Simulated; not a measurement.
Input and command of a plane-wave DFT calculation:

```yaml
crystal:
  lattice:
    - [-2.1, 2.1, 7.595]
    - [2.1, -2.1, 7.595]
    - [2.1, 2.1, -7.595]
  atoms:
    - { symbol: Ba, position: [0.37, 0.37, 0.0] }
    - { symbol: Ba, position: [0.63, 0.63, 0.0] }
    - { symbol: Hg, position: [0.0, 0.0, 0.0] }
basis:
  ecutwfc: 500
kpoints:
  mp_grid: { grid: [6, 6, 6] }
hamiltonian:
  xc: r2scan
scf:
  occupations: { method: gaussian, width: 0.1 }
output:
  forces: true
  stress: true
  eigenvalues: true
```

```bash
dft run input.yaml --threads 1 --pin off --max-ram 2560MiB --backend cpu --events-out ev --progress --plain --runs-dir out
```

Processor: Arm Neoverse V1, 1 thread, on a host shared with other jobs.

Q: How long does it run, and how much memory does it take?

A: About 19 s on 1 thread of Arm Neoverse V1, with other jobs on the host, peak memory 0.68 GiB. It solves 24 bands at 30 k points (the mesh reduced by symmetry) with about 3395 plane waves, in 8 SCF iterations.
